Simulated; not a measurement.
## Notes on YCl

```xyz
4
Lattice="3.7248 0.0000 0.0000 -1.8624 3.2258 0.0000 0.0000 -2.1505 9.1077" Properties=species:S:1:pos:R:3 pbc="T T T"
Cl    0.0000    2.1505    1.5019
Cl    1.8624   -1.0753    7.6059
Y     0.0000    0.0000    5.9245
Y     1.8624    1.0753    3.1832
```

Single point with PBE, no spin polarisation. Cutoff 420 eV, PAW datasets, 10×10×10 Γ-centred k mesh, fermi-dirac filling (width 0.1 eV).

**Question.** Describe some of the short contacts.

**Answer.** Cl–Y at 2.73 Å: least valence density 0.26 e/Å³ and ELF 0.14 there. Both are smooth PAW fields, read partly inside the augmentation spheres.

**Question.** What happens at the Fermi level?

**Answer.** It is a metal, with about 6.4 states/eV a cell as the mean within 0.25 eV of the Fermi level, mostly Y d (83 %).

**Question.** How is the charge shared?

**Answer.** Bader charges in e: Y +0.79, Cl -0.79. In the mean Y gives up most and Cl takes most.

**Question.** Is it stable against the elements?

**Answer.** -1.48 eV an atom against the elements' usual phases (free molecules for gases, crystals otherwise, with no correction for O₂ or N₂), so it is bound against them; other compounds may still compete. Relaxing would lower it.

Origin: a database entry at a rescaled volume. Caveats: many states at the Fermi level without spin polarisation, so a magnetic state may lie lower.

Run time, from a saved density: 48 s on 1 thread of Intel(R) Xeon(R) Platinum 8488C (Sapphire Rapids) (shared host), peak memory 0.58 GiB. The time holds forces, stress, Bader, DOS, bands, ELF.
